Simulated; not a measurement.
SnO (zinc blende, F-43m), the unnamed program at the PBEsol level (PAW), all energies at zero smearing, with the estimated change up to a 700 eV cutoff added, with one set of potentials and settings (totals compare only within such a set). Cell of 2 atoms (1 O, 1 Sn): -6509.783 eV.

| element | reference phase | E (eV/atom) |
|---|---|---|
| O | C2/m, 4 atoms in the cell, spin-polarised | -558.3609 |
| Sn | I4_1/amd, 2 atoms in the cell | -5949.8528 |

Formation energy per atom, worked out: (-6509.783 − 1×(-558.3609) − 1×(-5949.8528))/2 = -0.785 eV/atom (-76 kJ per mol of atoms), at 0 K, without zero-point energy or fitted corrections.

The start of the workflow was typed in or built on a structure type; neither database checked (COD, Materials Project) lists it. It is not the phase usual at ambient conditions (space group No. 129). The PBEsol relaxation kept the symmetry of its start. At this level the phase is mechanically unstable. The volume moved by 16 % from the start of the relaxation. The references are the lowest solids computed at this level, not always the standard phases (solids in place of the gases). Scalar-relativistic: spin–orbit coupling is off unless named, which matters more the heavier the elements.

Potentials: the earlier of the program's two PAW sets. The files were generated under PBE; for other functionals the program regenerates the frozen cores, and for LDA and PBEsol the local potential too.
